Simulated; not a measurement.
A run. Input:

Input:
```yaml
crystal:
  lattice:
    - [3.141625509, 0.0, 0.0]
    - [0.0, 3.141625509, 0.0]
    - [0.0, 0.0, 4.4453306095]
  atoms:
    - { symbol: Zr, position: [0.0, 0.0, 0.0] }
    - { symbol: In, position: [0.5, 0.5, 0.5] }
kpoints:
  mp_grid: { grid: [13, 13, 9] }
hamiltonian:
  xc: r2scan
  pseudopotentials: { kind: paw }
scf:
  occupations: { method: gaussian, width: 0.1 }
relax:
  f_tol: 0.01
  max_steps: 60
  cell: { stress_tol: 0.008 }
output: { eigenvalues: true }
```

Output (shortened):

```
Pseudopotential: Zr, paw, valence charge 12
Pseudopotential: In, paw, valence charge 13
Functional definition: r2SCAN
Crystal: 2 atoms, lattice volume = 43.875 Å³
Basis set: ecut = 500 eV, 1093 PW (Γ), exchange–correlation on 96×96×144 points (64 copies of the dense FFT grid, shifted against one another)
Bands: 17, of which v1, the nominal top of the filled ones, is band 13 counted from 1 (12 counted from 0)
Symmetry: 16 space group operations
Space group: P4/mmm (ITA 123), of the structure as read, at distance tolerance 3.5e-5 Å
k-points: 140 of 1521
SCF iter   1: F=—  HF=-9807.690966 eV  |F-HF|=—  |Δ(HF+E_count)|=         —  Δρ=7.65e-3  dr2=2.41e-2  dr2_τ=1.42e-2  ethr=1.77e-3  ⟨swp⟩=5.1  Hψ=11465  notcnv=0
preconditioner: auto → Kerker (q_TF=auto, 2.484 Å⁻¹)
SCF iter   2: F=—  HF=-9807.721949 eV  |F-HF|=—  |Δ(HF+E_count)|=   3.10e-2  Δρ=4.17e-3  dr2=7.38e-3  dr2_τ=2.78e-4  ethr=9.65e-5  ⟨swp⟩=2.0  Hψ=5839  notcnv=0  defer=35
SCF iter   3: F=—  HF=-9807.721266 eV  |F-HF|=—  |Δ(HF+E_count)|=   6.83e-4  Δρ=8.23e-4  dr2=4.29e-4  dr2_τ=3.22e-5  ethr=2.95e-5  ⟨swp⟩=2.6  Hψ=3958  notcnv=0  defer=35
SCF iter   4: F=—  HF=-9807.721336 eV  |F-HF|=—  |Δ(HF+E_count)|=   7.02e-5  Δρ=2.74e-4  dr2=6.69e-5  dr2_τ=1.35e-6  ethr=1.72e-6  ⟨swp⟩=2.7  Hψ=3807  notcnv=0  defer=35
SCF iter   5: F=—  HF=-9807.721332 eV  |F-HF|=—  |Δ(HF+E_count)|=   4.41e-6  Δρ=6.00e-5  dr2=1.33e-6  dr2_τ=9.42e-8  ethr=2.68e-7  ⟨swp⟩=2.0  Hψ=3359  notcnv=0  defer=35
SCF iter   6: F=—  HF=-9807.721333 eV  |F-HF|=—  |Δ(HF+E_count)|=   9.79e-7  Δρ=2.11e-5  dr2=1.85e-7  dr2_τ=5.96e-9  ethr=5.31e-9  ⟨swp⟩=2.9  Hψ=4093  notcnv=0  defer=35
SCF iter   7: F=-9807.721333 eV  HF=-9807.721333 eV  |F-HF|=9.45e-9  |Δ(HF+E_count)|=   2.16e-7  Δρ=4.32e-6  dr2=7.91e-9  dr2_τ=4.29e-10  ethr=4.00e-10  ⟨swp⟩=6.8  Hψ=10686  notcnv=0
SCF 1 converged in 7 iterations: F = -9807.721333 eV  dr2 = 7.91e-9
relax step   1: F+E_penalty+E_count = -9807.72133276 eV  Δ(F+E_penalty+E_count) = +0.000e0 eV  max|allowed force component| = 0.0 eV/Å  Δτ_max = 0.0000 Å  P = +0.093 GPa  Ω = 43.875 Å³  (7 SCF iters, dr2 threshold 1.00e-7 eV, accepted)
Crystal: 2 atoms, lattice volume = 43.965 Å³
iter 1 solved again at ethr=9.73e-7 eV; its pass at ethr=3.10e-3 eV (dr2=2.43e-4 eV) is discarded
SCF iter   1: F=—  HF=-9807.720491 eV  |F-HF|=—  |Δ(HF+E_count)|=         —  Δρ=5.45e-4  dr2=2.39e-4  dr2_τ=7.51e-4  ethr=9.73e-7  ⟨swp⟩=2.0  Hψ=14914  notcnv=0
preconditioner: auto → Kerker (q_TF=auto, 2.483 Å⁻¹)
SCF iter   2: F=—  HF=-9807.721789 eV  |F-HF|=—  |Δ(HF+E_count)|=   1.30e-3  Δρ=2.92e-4  dr2=6.89e-5  dr2_τ=2.25e-6  ethr=9.58e-7  ⟨swp⟩=2.0  Hψ=4106  notcnv=0
SCF iter   3: F=—  HF=-9807.721787 eV  |F-HF|=—  |Δ(HF+E_count)|=   1.51e-6  Δρ=1.02e-4  dr2=1.11e-5  dr2_τ=3.50e-7  ethr=2.76e-7  ⟨swp⟩=2.0  Hψ=2633  notcnv=0
SCF iter   4: F=—  HF=-9807.721785 eV  |F-HF|=—  |Δ(HF+E_count)|=   2.13e-6  Δρ=2.76e-5  dr2=3.70e-7  dr2_τ=1.77e-8  ethr=4.43e-8  ⟨swp⟩=2.0  Hψ=2850  notcnv=0
SCF iter   5: F=-9807.721785 eV  HF=-9807.721785 eV  |F-HF|=1.07e-8  |Δ(HF+E_count)|=   6.48e-8  Δρ=9.26e-6  dr2=4.95e-8  dr2_τ=1.17e-9  ethr=8.00e-10  ⟨swp⟩=5.2  Hψ=10157  notcnv=0
SCF 2 converged in 5 iterations: F = -9807.721785 eV  dr2 = 4.95e-8
relax step   2: F+E_penalty+E_count = -9807.72178494 eV  Δ(F+E_penalty+E_count) = -4.522e-4 eV  max|allowed force component| = 0.0 eV/Å  Δτ_max = 0.0000 Å  P = -0.132 GPa  Ω = 43.965 Å³  energy of the carried Pulay correction = -3.468e-5 eV  (5 SCF iters, dr2 …
Crystal: 2 atoms, lattice volume = 43.820 Å³
iter 1 solved again at ethr=1.40e-7 eV; its pass at ethr=3.10e-3 eV (dr2=3.49e-5 eV) is discarded
SCF iter   1: F=—  HF=-9807.721457 eV  |F-HF|=—  |Δ(HF+E_count)|=         —  Δρ=2.05e-4  dr2=4.50e-5  dr2_τ=1.69e-4  ethr=1.40e-7  ⟨swp⟩=2.0  Hψ=13760  notcnv=0
preconditioner: auto → Kerker (q_TF=auto, 2.485 Å⁻¹)
SCF iter   2: F=—  HF=-9807.721797 eV  |F-HF|=—  |Δ(HF+E_count)|=   3.41e-4  Δρ=1.28e-4  dr2=2.09e-5  dr2_τ=1.63e-7  ethr=1.40e-7  ⟨swp⟩=2.0  Hψ=4146  notcnv=0
SCF iter   3: F=—  HF=-9807.721792 eV  |F-HF|=—  |Δ(HF+E_count)|=   4.98e-6  Δρ=4.14e-5  dr2=6.81e-7  dr2_τ=2.83e-7  ethr=8.37e-8  ⟨swp⟩=2.0  Hψ=2842  notcnv=0
SCF iter   4: F=—  HF=-9807.721793 eV  |F-HF|=—  |Δ(HF+E_count)|=   1.84e-7  Δρ=1.82e-5  dr2=1.37e-7  dr2_τ=9.17e-9  ethr=2.73e-9  ⟨swp⟩=3.0  Hψ=4109  notcnv=0
SCF iter   5: F=-9807.721793 eV  HF=-9807.721793 eV  |F-HF|=2.38e-9  |Δ(HF+E_count)|=  8.08e-10  Δρ=3.19e-6  dr2=3.62e-9  dr2_τ=1.74e-10  ethr=2.02e-10  ⟨swp⟩=4.4  Hψ=8462  notcnv=0
SCF 3 converged in 5 iterations: F = -9807.721793 eV  dr2 = 3.62e-9
relax step   3: F+E_penalty+E_count = -9807.72179264 eV  Δ(F+E_penalty+E_count) = -7.699e-6 eV  max|allowed force component| = 0.0 eV/Å  Δτ_max = 0.0000 Å  P = +0.198 GPa  Ω = 43.820 Å³  energy of the carried Pulay correction = +9.867e-6 eV  (5 SCF iters, dr2 …
Crystal: 2 atoms, lattice volume = 43.907 Å³
iter 1 solved again at ethr=5.01e-8 eV; its pass at ethr=3.10e-3 eV (dr2=1.25e-5 eV) is discarded
SCF iter   1: F=—  HF=-9807.721697 eV  |F-HF|=—  |Δ(HF+E_count)|=         —  Δρ=1.28e-4  dr2=1.58e-5  dr2_τ=6.64e-5  ethr=5.01e-8  ⟨swp⟩=2.9  Hψ=14806  notcnv=0
preconditioner: auto → Kerker (q_TF=auto, 2.484 Å⁻¹)
SCF iter   2: F=—  HF=-9807.721830 eV  |F-HF|=—  |Δ(HF+E_count)|=   1.33e-4  Δρ=7.97e-5  dr2=7.56e-6  dr2_τ=6.84e-8  ethr=5.01e-8  ⟨swp⟩=2.0  Hψ=4146  notcnv=0
SCF iter   3: F=—  HF=-9807.721827 eV  |F-HF|=—  |Δ(HF+E_count)|=   3.45e-6  Δρ=2.53e-5  dr2=2.48e-7  dr2_τ=1.18e-7  ethr=3.02e-8  ⟨swp⟩=2.0  Hψ=2848  notcnv=0
SCF iter   4: F=—  HF=-9807.721827 eV  |F-HF|=—  |Δ(HF+E_count)|=   4.62e-7  Δρ=1.11e-5  dr2=4.86e-8  dr2_τ=3.30e-9  ethr=9.91e-10  ⟨swp⟩=3.0  Hψ=4170  notcnv=0
SCF iter   5: F=—  HF=-9807.721827 eV  |F-HF|=—  |Δ(HF+E_count)|=   2.28e-9  Δρ=2.00e-6  dr2=1.34e-9  dr2_τ=6.89e-11  ethr=1.95e-10  ⟨swp⟩=2.0  Hψ=3930  notcnv=0
SCF iter   6: F=—  HF=-9807.721827 eV  |F-HF|=—  |Δ(HF+E_count)|=   1.24e-9  Δρ=4.92e-7  dr2=9.89e-11  dr2_τ=5.17e-12  ethr=5.35e-12  ⟨swp⟩=2.8  Hψ=4102  notcnv=0
SCF iter   7: F=—  HF=-9807.721827 eV  |F-HF|=—  |Δ(HF+E_count)|=  7.64e-11  Δρ=9.44e-8  dr2=2.82e-12  dr2_τ=2.14e-13  ethr=3.96e-13 (applied; sched 1.00e-12)  ⟨swp⟩=2.6  Hψ=3730  notcnv=0
SCF iter   8: F=-9807.721827 eV  HF=-9807.721827 eV  |F-HF|=0.00e0  |Δ(HF+E_count)|=  1.82e-12  Δρ=2.88e-8  dr2=4.43e-13  dr2_τ=1.85e-14  ethr=1.00e-12  ⟨swp⟩=5.0  Hψ=8606  notcnv=0
SCF 4 converged in 8 iterations: F = -9807.721827 eV  dr2 = 4.43e-13
relax step   4: F+E_penalty+E_count = -9807.72182713 eV  Δ(F+E_penalty+E_count) = -4.219e-5 eV  max|allowed force component| = 0.0 eV/Å  Δτ_max = 0.0000 Å  P = -0.001 GPa  Ω = 43.907 Å³  energy of the carried Pulay correction = -1.675e-5 eV  (8 SCF iters, accepted)
Crystal: 2 atoms, lattice volume = 43.907 Å³
iter 1 solved again at ethr=8.29e-9 eV; its pass at ethr=3.10e-3 eV (dr2=2.07e-6 eV) is discarded
SCF iter   1: F=—  HF=-9807.721846 eV  |F-HF|=—  |Δ(HF+E_count)|=         —  Δρ=1.52e-5  dr2=8.75e-9  dr2_τ=8.47e-8  ethr=8.29e-9  ⟨swp⟩=3.8  Hψ=18691  notcnv=0
preconditioner: auto → Kerker (q_TF=auto, 2.484 Å⁻¹)
SCF iter   2: F=—  HF=-9807.721846 eV  |F-HF|=—  |Δ(HF+E_count)|=   1.46e-7  Δρ=8.02e-6  dr2=2.45e-9  dr2_τ=5.61e-9  ethr=3.50e-11  ⟨swp⟩=2.0  Hψ=4146  notcnv=0
SCF iter   3: F=—  HF=-9807.721846 eV  |F-HF|=—  |Δ(HF+E_count)|=   5.06e-8  Δρ=4.69e-7  dr2=2.08e-11  dr2_τ=3.69e-11  ethr=9.78e-12  ⟨swp⟩=2.0  Hψ=4146  notcnv=0
SCF iter   4: F=—  HF=-9807.721846 eV  |F-HF|=—  |Δ(HF+E_count)|=  4.91e-11  Δρ=1.35e-7  dr2=3.28e-12  dr2_τ=1.06e-12  ethr=8.32e-14 (applied; sched 1.00e-12)  ⟨swp⟩=2.0  Hψ=4146  notcnv=0
SCF iter   5: F=-9807.721846 eV  HF=-9807.721846 eV  |F-HF|=1.82e-12  |Δ(HF+E_count)|=  2.00e-11  Δρ=1.44e-8  dr2=1.90e-13  dr2_τ=4.72e-15  ethr=1.00e-12  ⟨swp⟩=3.0  Hψ=10392  notcnv=0
SCF 5 converged in 5 iterations: F = -9807.721846 eV  dr2 = 1.90e-13
relax step   5: F+E_penalty+E_count = -9807.72184596 eV  Δ(F+E_penalty+E_count) = -1.883e-5 eV  max|allowed force component| = 0.0 eV/Å  Δτ_max = 0.0000 Å  P =  0.000 GPa  Ω = 43.907 Å³  stress off target by 1.42e-3 GPa  SCF on the basis re-selected at this …
basis re-selected at this cell: Δ(F+E_penalty+E_count) = -1.883e-5 eV, ΔP = +0.000 GPa vs the last step
the relaxation is at rest under the 16 symmetry operations that the run kept from its start: a minimum is not shown …
SCF converged after 5 iterations
Stability not checked: this state was not tested for a lower state beside it, because too few of the mixer's solves of this state at the end of the SCF gave a …
Free energy (F): -9807.721846 eV
Harris-Foulkes:  -9807.721846 eV  (|F-HF|=1.82e-12)
Internal energy: -9807.713163 eV  (E = F + TS)
E sigma→0 (E₀):  -9807.717505 eV
Entropy (-TS):   -0.008683 eV (-4.341 meV/atom)
Fermi energy:    13.755816 eV
--- Per-component energies (eV) ---
  E_band       = -94.000588
  E_kinetic    = 576.501844
  E_local      = -1568.336330  (includes V_loc(G=0)·N_el)
  E_nonlocal   = 446.512965
  E_hartree    = 571.841182
  E_xc         = -357.475910
  E_vxc        = -319.329535  (∫ρ·V_xc dr)
  E_paw        = -7154.888481  (= ΣΔE_a)
  E_vpaw       = -393.143561  (= ΣTr[D̂ρ^β])
  E_aug_tail   = 0.000018  (compensation charges beyond the density's cutoff)
  E_vtau       = 20.111642  (kinetic-family band-sum trace: ∫τ·v_τ [+ j·A + Jᵃ·Aᵃ] dr)
  E_ewald      = -2322.669255
  E_core_change = 0.800804  (= ΣΔE_core)
  E_smearing   = -0.008683  (= −TS)
  E_closure    =  0.000000  (closes the sum)
  Σ components = -9807.721846   (vs F -9807.721846, Δ=0.00e0)
  [band-id]    e_kinetic+e_local+e_nonlocal+2·e_hartree+e_vxc+e_vpaw+e_augmentation_tail+e_vtau = -94.000593   (vs E_band -94.000588, Δ=-5.32e-6)
--- Forces (eV/Å), atoms counted from 1 ---
  atom   1  Zr     0.00000000     0.00000000     0.00000000
  atom   2  In     0.00000000     0.00000000     0.00000000
  max |Σ_I F_I| component: 0.0 eV/Å
--- Stress (GPa, compression-positive) ---
        0.000189       0.000000       0.000000
        0.000000       0.000189       0.000000
        0.000000       0.000000      -0.001419
  P = ⅓ Tr σ = -0.0003 GPa (-0.003 kbar)
--- Band table (eV; the first three rows and the last of 140) ---
  k-point 0: bands = ["-36.8356", "-14.3462", "-13.7926", "-13.7926", "-1.4677", "-1.2051", "-0.9665", "-0.9665", "-0.8933", "4.4026", "12.0172", "12.5349", "13.4845", "16.8588", "16.8588", "18.4684", "20.5416"]
  k-point 1: bands = ["-36.8355", "-14.3505", "-13.7927", "-13.7927", "-1.4669", "-1.1999", "-0.9648", "-0.9648", "-0.8932", "4.5200", "11.4829", "12.5329", "13.7588", "16.6734", "16.6734", "18.4651", "20.9112"]
  k-point 2: bands = ["-36.8352", "-14.3612", "-13.7930", "-13.7930", "-1.4650", "-1.1866", "-0.9604", "-0.9604", "-0.8928", "4.8561", "10.4569", "12.5277", "14.1351", "16.2946", "16.2946", "18.4569", "21.8327"]
  k-point 139: bands = ["-36.7121", "-14.3475", "-14.3467", "-14.2207", "-1.3132", "-1.1455", "-1.1437", "-0.8517", "-0.6827", "10.5601", "10.8518", "11.0300", "13.5477", "16.2600", "17.9377", "18.2395", "18.5574"]
--- Relaxed structure (4 steps of the walk, 3 accepted, 1 SCFs on fresh bases) ---
  F+E_penalty+E_count = -9807.72184596 eV   max|allowed force component| = 0.0 eV/Å   (the final SCF, on the basis selected at the relaxed cell)
  cell:  # Å, volume = 43.9069 Å³
    - [3.151609588838087, 0.0, 0.0]
    - [0.0, 3.151609588838087, 0.0]
    - [0.0, 0.0, 4.420463428273708]
  atoms:
    - { symbol: Zr, position: [0.0, 0.0, 0.0] }
    - { symbol: In, position: [0.49999999999999994, 0.49999999999999994, 0.49999999999999994] }
```

Cost: around 90 core-seconds (rough) on shared cores.

The workflow started from a Materials Project entry (that database holds measured and hypothetical structures alike); the Crystallography Open Database copy checked does not list it. With Zr and In taken as one species the cell has the higher symmetry Fm-3m, so it may be an ordered model of a mixed-site phase. Whether it is the stable phase at ambient conditions was not checked. The r²SCAN relaxation kept the symmetry of its start; whether a distortion lowers the energy is not shown. No spin polarisation was allowed. Spin–orbit coupling is left out wherever it is not named.

Potentials: the later of the program's two PAW sets.

The program is a plane-wave DFT code.
